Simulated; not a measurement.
## Formation energy of AcAu2 (AlB2-type structure)

The computed numbers are results of PBEsol, scalar-relativistic (no spin polarisation) in a plane-wave PAW code at 600 eV, Γ-centred 8×8×8 mesh, 0.05 eV Gaussian smearing; PAW files: the program's generated set soft_2.

The structure was built from a prototype; whether the compound forms in it isn't claimed.

The structure is hexagonal, space group P6/mmm (No. 191). The conventional cell has a = 4.755 Å, b = 4.755 Å, c = 3.868 Å, α = 90.00°, β = 90.00°, γ = 120.00°. Around Ac (site symmetry 6/mmm) lie 12 Au at 3.36 Å. Au (site symmetry -6m2) is surrounded by 3 Au at 2.75 Å. (Neighbours are counted to 15 % beyond the shortest distance.)

The elements were computed in their standard states with the same datasets, cutoff and functional (metals past bismuth relaxed, though not below 94.5 % of their measured volumes, the rest of the way estimated from pressure and bulk modulus). Absolute energies hang on the potentials; compare differences alone.

Energy of the relaxed cell (3 atoms, smearing extrapolated to zero): -41874.982 eV. Elements, in eV/atom: Ac -15858.377, Au -13007.101.

Question: What is the formation energy?

Answer: [-41874.982 − (1 × -15858.377 + 2 × -13007.101)] / 3 = -0.80 eV/atom, or -77 kJ per mole of atoms.

The value is for 0 K, without zero-point energy. A negative value shows stability against the elements alone, not against other compounds or structures.

The calculation's cell holds 59 valence electrons, an odd number. Without magnetic order each band takes two, so one stays part-filled and the crystal must be a metal.

The equation of state has an unusual shape (B0′ outside 2.8 to 7.5), so B0 is less sure. Spin–orbit coupling, which matters for such heavy elements, is left out.

Wall-clock times with 3 atoms in the input, where recorded: PBEsol single point, 8 s; PBEsol fixed-volume relaxation (4 runs), 8.1 to 9.2 s each. They ran on 4 threads (processor not recorded). This isn't a like-for-like benchmark. The program was a development build.
